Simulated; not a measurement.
## rocksalt-structured ThB

Level of theory: DFT, r²SCAN, scalar-relativistic, no spin polarisation; plane waves to 500 eV with PAW datasets, 10×10×10 k-mesh, Gaussian smearing of 0.05 eV. The datasets are the program's generated set soft_2.

```yaml
crystal:
  lattice:
    - [0.00000, 2.76067, 2.76067]
    - [2.76067, 0.00000, 2.76067]
    - [2.76067, 2.76067, 0.00000]
  atoms:
    - { symbol: Th, position: [0.50000, 0.50000, 0.50000] }
    - { symbol: B, position: [0.00000, 0.00000, 0.00000] }
```

This is a trial structure made by placing the elements on a prototype's sites, so it needn't be the stable form.

The cell has space group Fm-3m (read at 0.01 Å). In it the stress is 0.00, 0.00, 0.00, 0.00, 0.00, 0.00 GPa and the largest force component 0.000 eV/Å. Each change below starts from this cell, without further relaxation. Stress is in GPa, positive in compression, in the order xx, yy, zz, yz, xz, xy; energies are counted from the cell above and are free energies with the smearing's entropy, which match forces and stress in a metal.

**Question.** What happens when atom 2 (B) is moved by 0.20 Å along x?

**Answer.** The energy changes by 12.1 meV per cell, and the force on it along the shift is -0.260 eV/Å (−F/u = 1.30 eV/Å²). Stress: 0.68, 0.36, 0.36, 0.00, 0.00, 0.00.
```
atom  Fx (eV/Å)     Fy     Fz
 Th1      0.260  0.000  0.000
  B2     -0.260  0.000  0.000
```
In a harmonic crystal the energy would rise by −½F·u = ½ × 1.30 × 0.20² eV = 26.0 meV, so the response isn't harmonic at this size, the electronic state shifts or, in a metal, the mesh is too coarse for so small an energy.

**Question.** A single strain component, atoms carried along, gave the stress 1.26, 0.35, 1.26, 0.00, 0.00, 0.00. Which component, and about how large?

**Answer.** An engineering strain of -1 % in yy; the energy changes by 0.4 meV per cell.

**Question.** All atoms and the cell are disturbed at random:
```
CELL_PARAMETERS angstrom
-0.04368 2.74115 2.75189
2.74571 -0.01816 2.72637
2.75940 2.72932 -0.03185
ATOMIC_POSITIONS crystal
Th 0.54184 0.53152 0.46466
B 0.95816 0.96848 0.03534
```
Give the energy change, the stress and the forces.

**Answer.** 187.4 meV per cell; stress 0.19, 1.07, 7.91, -0.29, 0.85, 0.67 GPa.
| atom | Fx (eV/Å) | Fy | Fz |
| --- | --- | --- | --- |
| Th1 | 0.069 | -0.065 | -1.583 |
| B2 | -0.069 | 0.065 | 1.583 |

Spin–orbit coupling, which matters for such heavy elements, is left out. The cell is a metal with an odd number of electrons, and spin polarisation wasn't tried.

Time and hardware: 4 timed runs behind this (r2SCAN single point; inputs of 2 atoms) took 5.6 to 32 s of wall time each, on 2 threads (processor not recorded). The program was a development build.
